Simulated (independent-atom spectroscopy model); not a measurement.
Calculated thin-foil intensities (RBEB ionisation, xraylib yields and rates) for an ideal detector. Only a fixed set of main lines is modelled (Kα, Kβ; from Sc Lℓ, Lη, Lα, Lβ1-4,6,15, Lγ1-3; from Gd Mα and Mβ, which are rough), and Siegbahn partners within 80 eV are merged at their weighted mean. Lines under 0.5 % are left out. Conditions: 300 keV beam, spectrum up to 40 keV.

Problem. Every element of the compound shows at least one peak. Which elements are present, and in what ratio?

```csv
energy (keV),relative intensity
0.525,100.0
1.837,54.5
1.901,16.9
3.188,1.3
3.604,35.8
3.844,15.7
3.915,6.0
4.101,4.5
4.349,2.0
4.600,1.2
7.604,1.1
8.646,23.1
9.845,1.5
10.010,9.9
10.159,1.8
10.274,4.1
11.685,1.9
12.050,0.83
26.111,3.6
26.359,6.7
29.710,1.9
```

In this model the signal per atom, relative to the largest, is 0.306 for the peak at 0.525, 1.00 for the peak at 1.837, 0.657 for the peak at 3.604.

Solution. ReSbO₆. Assignments: 0.525 O Kα1,2, 1.837 Re Mα1,2, 1.901 Re Mβ, 3.188 Sb Lℓ, 3.604 Sb Lα1,2, 3.844 Sb Lβ1, 3.915 Sb Lβ3,4, 4.101 Sb Lβ2,15, 4.349 Sb Lγ1, 4.600 Sb Lγ2,3, 7.604 Re Lℓ, 8.646 Re Lα1,2, 9.845 Re Lβ4, 10.010 Re Lβ1, 10.159 Re Lβ3, 10.274 Re Lβ2,15, 11.685 Re Lγ1, 12.050 Re Lγ2,3, 26.111 Sb Kα2, 26.359 Sb Kα1, 29.710 Sb Kβ1,3. Intensity over signal per atom gives O 100.0/0.306 ≈ 330, Re 54.5/1.00 ≈ 55, Sb 35.8/0.657 ≈ 55, in the ratio 6 : 1 : 1.
